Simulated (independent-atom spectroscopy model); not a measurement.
**Angle-resolved photoemission from 1.3 nm VO₂ on InP**

Calculated: angle-resolved photoelectron peak ratio of a uniform film on a substrate, with effective attenuation lengths from TPP-2M inelastic mean free paths (nominal band gaps) corrected for elastic scattering by the single-scattering albedo, Dirac-Hartree-Slater cross sections, magic-angle geometry in the dipole approximation. Angles are from the surface normal. Film VO₂ (4.02 g/cm³) on InP (4.81 g/cm³), photon energy 1486.7 eV, peaks V 2p3/2 (film) and In 3d5/2 (substrate).

Attenuation lengths: 1.78 nm for the film peak in the film, 1.89 nm for the substrate peak in the film and 1.98 nm in the substrate.

The ratio is R = R∞·[1 − exp(−d/(L_f cos θ))]/exp(−d/(L_s cos θ)), with L_f and L_s the first two lengths and R∞ = 0.6269 the ratio of the bulk signals, which holds the third.

```tsv
emission angle (°)	film/substrate ratio
0	0.646
10	0.660
20	0.704
30	0.790
40	0.946
45	1.07
50	1.24
55	1.50
```
